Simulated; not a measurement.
AlB2-type AcSi₂

Method: PBE, scalar-relativistic; no spin polarisation; PAW, 600 eV, Γ-centred 10×10×8 mesh, 0.05 eV Gaussian smearing; PAW files: the program's generated set soft_2.

```cif
data_structure
_symmetry_space_group_name_H-M 'P 1'
_symmetry_Int_Tables_number 1
_cell_length_a 4.2190
_cell_length_b 4.2190
_cell_length_c 4.6113
_cell_angle_alpha 90.000
_cell_angle_beta 90.000
_cell_angle_gamma 120.000
_cell_volume 71.09
loop_
_atom_site_label
_atom_site_type_symbol
_atom_site_fract_x
_atom_site_fract_y
_atom_site_fract_z
_atom_site_occupancy
Ac1 Ac 0.00000 0.00000 0.00000 1
Si1 Si 0.33333 0.66667 0.50000 1
Si2 Si 0.66667 0.33333 0.50000 1
```

The structure was built from a prototype; whether the compound forms in it isn't claimed.

The cell above was scaled in volume, and shape and atoms were relaxed at each volume within its symmetry. Energies are counted from the cell above.

Cell and atoms are those of this level's equilibrium.

```
V (Å³/atom)  ΔE (meV/atom)  P from the stress (GPa)
     22.392          17.16                     4.40
     22.747           8.85                     3.08
     23.221           2.14                     1.47
     23.695           0.00                     0.00
     24.169           1.91                    -1.29
     24.643           7.43                    -2.46
     25.354          21.85                    -3.99
     26.065          42.43                    -5.26
```

Do the energies and the pressures agree? Compare −ΔE/ΔV between neighbouring points (1 meV/Å³ = 0.1602 GPa) with the mean of their pressures.

```json
{"interval (Å³/atom)": "22.39 to 22.75", "−ΔE/ΔV (GPa)": "3.7", "mean P (GPa)": "3.7"}
{"interval (Å³/atom)": "22.75 to 23.22", "−ΔE/ΔV (GPa)": "2.3", "mean P (GPa)": "2.3"}
{"interval (Å³/atom)": "23.22 to 23.70", "−ΔE/ΔV (GPa)": "0.7", "mean P (GPa)": "0.7"}
{"interval (Å³/atom)": "23.70 to 24.17", "−ΔE/ΔV (GPa)": "-0.6", "mean P (GPa)": "-0.6"}
{"interval (Å³/atom)": "24.17 to 24.64", "−ΔE/ΔV (GPa)": "-1.9", "mean P (GPa)": "-1.9"}
{"interval (Å³/atom)": "24.64 to 25.35", "−ΔE/ΔV (GPa)": "-3.3", "mean P (GPa)": "-3.2"}
{"interval (Å³/atom)": "25.35 to 26.06", "−ΔE/ΔV (GPa)": "-4.6", "mean P (GPa)": "-4.6"}
```
They differ by 0.02 GPa at most.

What do the two routes give for V0, B0 and B0′?

A third-order Birch–Murnaghan fit of the energies: V0 = 23.70 Å³/atom, B0 = 69 GPa, B0′ = 4.5. A polynomial of P in ln V, with B = −dP/d ln V at P = 0: V0 = 23.70 Å³/atom, B0 = 69 GPa, B0′ = 4.3.

B0·V0 = 68.7 GPa × 23.70 Å³ = 10.16 eV/atom sets the scale: near the minimum ΔE ≈ ½ B0 V0 x², with x = V/V0 − 1, and a pressure of 0.7 GPa squeezes the volume by about 1 %. At the ends of the curve: x = −5.5 % predicts 15.5 meV/atom and the run gives 17.2; x = +10.0 % predicts 50.5 meV/atom and the run gives 42.4. Compression costs more and expansion less than the parabola says, since the crystal stiffens as it shrinks; B0′ measures that.

These numbers lack spin–orbit coupling. The cell is a metal with an odd number of electrons, and spin polarisation wasn't tried.

Wall times with 3 atoms in the input, where recorded: PBE fixed-volume relaxation (7 runs), 7.7 to 10 s each; PBE single point, 20 s. They ran on 2 threads of Intel Xeon 6975P-C (Granite Rapids). Launch command: `dft run input.yaml --threads 2 --pin off --max-ram 3072MiB --backend cpu --events-out ev --progress --plain --runs-dir out`. The times give a sense of scale, and aren't a controlled comparison. The hosts were shared with other jobs. The program was a development build.
